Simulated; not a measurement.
BP and its competing phases

The calculation used an electronic-structure code, DFT PBE, scalar-relativistic, plane waves, PAW. Settings: cutoff 420 eV, Γ-centred meshes spaced at most about 0.3 Å⁻¹, and about 0.25 Å⁻¹ or finer for metals (2π included), Gaussian smearing. No spin polarisation.

Formation energies are uncorrected and refer to the elements' standard structures at the same level. The references include black phosphorus.

Temperature and zero-point effects are left out. The reference form of P is held partly by dispersion forces, which this level lacks.

The competitors are the elements and 2 reference phases of this chemical system (from databases or known types: B6P, BP), relaxed at the same level; other known phases may be missing.

The candidate was reached from: 4-connected net, two elements alternating.

```cif
data_structure
_symmetry_space_group_name_H-M 'P 1'
_symmetry_Int_Tables_number 1
_cell_length_a 5.1619
_cell_length_b 5.1619
_cell_length_c 5.1619
_cell_angle_alpha 80.571
_cell_angle_beta 80.571
_cell_angle_gamma 80.571
_cell_volume 132.52
loop_
_atom_site_label
_atom_site_type_symbol
_atom_site_fract_x
_atom_site_fract_y
_atom_site_fract_z
_atom_site_occupancy
B1 B 0.17519 0.17519 0.17519 1
B2 B 0.82481 0.82481 0.82481 1
B3 B 0.58883 0.00000 0.41117 1
B4 B 0.41117 0.58883 0.00000 1
B5 B 0.00000 0.41117 0.58883 1
P1 P 0.36636 0.36636 0.36636 1
P2 P 0.06831 0.50000 0.93169 1
P3 P 0.93169 0.06831 0.50000 1
P4 P 0.50000 0.93169 0.06831 1
P5 P 0.63364 0.63364 0.63364 1
```

Problem. Where does it stand against these competitors?

Solution. Not the lowest form: another structure of the same formula lies lower. Its formation energy is 0.374 eV/atom. The lowest competing phase at this composition is this:

```json
{"phase": "BP", "space group": "F-43m (No. 216)", "source": "Materials Project", "share of atoms": "1.0000", "ΔE_f (eV/atom)": "-0.429"}
```

The candidate lies 0.80 eV/atom above this phase. The candidate matches no cell in the subsets of the Crystallography Open Database and the Materials Project at hand. A phase this far over the hull is unlikely to be made.
